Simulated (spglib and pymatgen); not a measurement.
K2S structure problem

```cif
data_K8S4
_chemical_formula_sum 'K8 S4'
_space_group_name_H-M_alt 'Fm-3m'
_space_group_IT_number 225
_space_group_name_Hall '-F 4 2 3'
_cell_length_a 7.41388
_cell_length_b 7.41388
_cell_length_c 7.41388
_cell_angle_alpha 90.000
_cell_angle_beta 90.000
_cell_angle_gamma 90.000
loop_
_atom_site_label
_atom_site_type_symbol
_atom_site_symmetry_multiplicity
_atom_site_Wyckoff_symbol
_atom_site_fract_x
_atom_site_fract_y
_atom_site_fract_z
_atom_site_occupancy
K1 K 8 c 0.25000 0.25000 0.25000 1
S1 S 4 a 0.00000 0.00000 0.00000 1
```

With the formal charges K +1, S -2, give the electrostatic site potentials and the Ewald energy per formula unit.

Ewald energy -22.60 eV per K2S (-2181 kJ/mol). Potentials: K (8c) -7.91 V, S (4a) 14.69 V (zero of potential: the cell average). This is the point-charge term alone, without repulsion, polarisation or covalency.

Structure: Materials Project mp-1022, relaxed with DFT. (spglib and pymatgen; tolerance 0.01 Å.)
